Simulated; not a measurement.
CrN2:
```yaml
crystal:
  lattice:
    - [3.84741, 0.00000, 0.00000]
    - [0.00000, 4.79097, 0.00000]
    - [0.00000, 0.00000, 2.81253]
  atoms:
    - { symbol: Cr, position: [0.50000, 0.50000, 0.50000] }
    - { symbol: Cr, position: [0.00000, 0.00000, 0.00000] }
    - { symbol: N, position: [0.63521, 0.08931, 0.50000] }
    - { symbol: N, position: [0.36479, 0.91069, 0.50000] }
    - { symbol: N, position: [0.13521, 0.41069, 0.00000] }
    - { symbol: N, position: [0.86479, 0.58931, 0.00000] }
```
The run is spin-polarised; directions of the spins, atom by atom: ↑ ↑ 0 0 0 0.

Relaxed with r²SCAN. Special points in fractions of this cell's reciprocal vectors: Γ (0.000, 0.000, 0.000); X (0.500, 0.000, 0.000); S (0.500, 0.500, 0.000); Y (0.000, 0.500, 0.000); Z (0.000, 0.000, 0.500); U (0.500, 0.000, 0.500); R (0.500, 0.500, 0.500); T (0.000, 0.500, 0.500).

List the band energies nearest the Fermi level at these points for r²SCAN (plane waves, PAW).

In eV from the Fermi level; about four levels below and three above (degenerate sets whole), none deeper than 8.9 eV; points with the same levels are listed once.

```tsv
k	below	above
Γ ↑	-1.26 -1.16 -1.05 -0.85	3.40 5.40 5.56
X ↑	-1.40 -1.40 -0.91 -0.91	2.06 2.06 2.51 2.51
S ↑	-1.25 -1.25 -1.25 -1.25	0.57 0.57 1.94 1.94
Y ↑	-1.60 -1.60 -0.92 -0.92	0.13 0.13 3.30 3.30
Z ↑	-2.27 -2.27 -1.66 -1.66	0.21 0.21 0.48 0.48
U ↑	-1.78 -1.78 -1.40 -1.40	0.79 0.79 3.55 3.55
R ↑	-1.69 -1.69 -0.66 -0.66	0.60 0.60 3.73 3.73
T ↑	-1.74 -1.74 -0.87 -0.87	0.01 0.01 0.23 0.23
Γ ↓	-3.64 -3.50 -1.79 -1.77	1.16 1.34 1.99
X ↓	-5.22 -5.22 -1.32 -1.32	0.74 0.74 0.92 0.92
S ↓	-6.10 -6.10 -5.36 -5.36	0.26 0.26 0.83 0.83
Y ↓	-2.28 -2.28 -1.62 -1.62	1.66 1.66 2.60 2.60
Z ↓	-2.03 -2.03 -1.40 -1.40	2.34 2.34 2.36 2.36
U ↓	-3.28 -3.28 -2.41 -2.41	1.28 1.28 2.93 2.93
R ↓	-2.60 -2.60 -1.21 -1.21	2.27 2.27 2.36 2.36
T ↓	-1.22 -1.22 -0.27 -0.27	1.78 1.78 2.23 2.23
```

Space group Pnnm. The first step of the workflow began from a Materials Project structure, measured or hypothetical; the Crystallography Open Database copy checked does not list it. Whether it is the stable phase at ambient conditions was not checked. Symmetry was held in the r²SCAN relaxation; whether a distortion lowers the energy is not shown. The final state is ferromagnetic, chosen from 5 collinear starts compared on coarse meshes (ties went to the first, and starts can fall back to one state), not a proven ground state. Other orbital occupations within this spin state were not tried. No Hubbard U is applied.

Potentials: the later of the program's two PAW sets.
